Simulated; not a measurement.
hypothetical C (space group I4/mmm)

```
C
1.0
   -2.17820     2.17820     1.24946
    2.17820    -2.17820     1.24946
    2.17820     2.17820    -1.24946
C
4
Direct
  0.18031   0.18031   0.36062
  0.18031   0.81969   0.00000
  0.81969   0.18031   0.00000
  0.81969   0.81969   0.63938
```

The slice is a (100) plane (indices of the conventional cell) through the point (0.820, 0.180, 0.000) (fractional), spanned by u = [110] and v = [101] in vectors of this cell: u (2.50 Å) and v (4.36 Å, at 90° to u). It covers one period; positions are fractions (u, v).

These are PBEsol (plane waves to 420 eV, PAW, scalar-relativistic) values and carry that method's errors. k mesh 15×15×15. These are valence fields of a PAW run, semicore shells included where kept as valence: close to a nucleus they are smooth pseudo fields. C was placed on the given prototype; in this space group it isn't among the measured cells at hand, so it is a hypothetical phase, unless it forms under other conditions; the measured ambient cells at hand have space group No. 194 or 225 or 227. C was relaxed with its symmetry unable to fall.

**Question.** The ELF has a maximum in the middle third of the C–C line. Where, and how high?

**Answer.** 0.94, 0.8 Å from C.

**Question.** What is the valence density on the shortest C–C line in this plane (1.57 Å), at its midpoint?

**Answer.** 1.53 e/Å³.

**Question.** Predict the map of the electron localisation function (ELF) on the slice.

**Answer.** 
```
|xxxx44779988886666668888997744xx|
|22336688999988776677889999886633|
|44557788998888665566888899887755|
|55667788888877665566778888887766|
|44556666777766555555667777666655|
|22333344555555555555555555443333|
|11111122334466666666664433221111|
|00000011224466777777664422110000|
|00000011224466777777664422110000|
|00000011224466777777664422110000|
|11111122335555666666555533221111|
|33334444555566555555665555444433|
|44556677777766555555667777776655|
|55667788888877665566778888887766|
|44557788999988665566889999887755|
|xx336688999988776677889999886633|
|xxxx44778888886666668888887744xx|
|xxxx22668888775555557788886622xx|
|xxxx33556666554433445566665533xx|
|44445566665533221122335566665544|
|88887766553322110011223355667788|
|99998877553311000000113355778899|
|99999977553311000000113355779999|
|99998877553311000000113355778899|
|88777766553322110011223355667777|
|33445555665533221122335566555544|
|xxxx33557766554433445566775533xx|
|xxxx33668888775555557788886633xx|
```
Scale: ten equal steps from 0.04 (start of '0') to 0.94 (end of '9'), in the order '0123456789'. Values: electron localisation function (ELF). The map has 16 points along u (two characters each, u = 0 at the left) and 28 along v (v = 0 in the bottom row). Points within 0.3 Å of a nucleus are blanked (x), as the pseudised field means little there.
